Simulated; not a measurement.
TaAgO₃ in space group R-3c (No. 167; Ta on 6b, Ag on 6a, O on 18e) at seven volumes, PBEsol (plane waves, PAW), shape and atoms relaxed at each. One row is withheld.

```
V (Å³/atom)  P (GPa)  gap on the k-mesh (eV)
-----------  -------  ----------------------
10.877         23.25                    1.67
11.236         14.18                    1.70
11.594          6.48                    1.73
11.953         -0.01                    1.77
12.312             ?                       ?
12.670         -9.89                    1.86
13.029        -13.41                    1.93
```

**Question.** Fit the shown pressures and predict the withheld one.

**Answer.** P = (3/2)B₀(x^(7/2) − x^(5/2))[1 + (3/4)(B′ − 4)(x − 1)] with x = (V₀/V)^(2/3). Least squares on the six rows gives V₀ = 11.955 Å³/atom, B₀ = 195 GPa, B′ = 5.01. At V = 12.312, x = 0.9806 and P = -5.33 GPa. The run itself gave -5.46 GPa.

**Question.** Do the same for the gap.

**Answer.** A parabola in y = ln(V/V₀) gives E_g = 1.77 + (1.4)y + (4)y² eV; at y = 0.0294 that is 1.82 eV. The run gave 1.81 eV.

The workflow started from a Materials Project entry (that database holds measured and hypothetical structures alike); the Crystallography Open Database copy checked does not list it. COD files the formula under space group No. 161, so this cell is another polymorph or a model. Its standing as an ambient phase is unchecked. Symmetry was held in the PBEsol relaxation; phonons on a q-mesh at the relaxed volume (11.953 Å³/atom) show no instability, and the other volumes, where symmetry was held too, were not checked. The run is not spin-polarised. Scalar-relativistic: spin–orbit coupling is off unless named, which matters more the heavier the elements.

Potentials: the later of the program's two PAW sets.
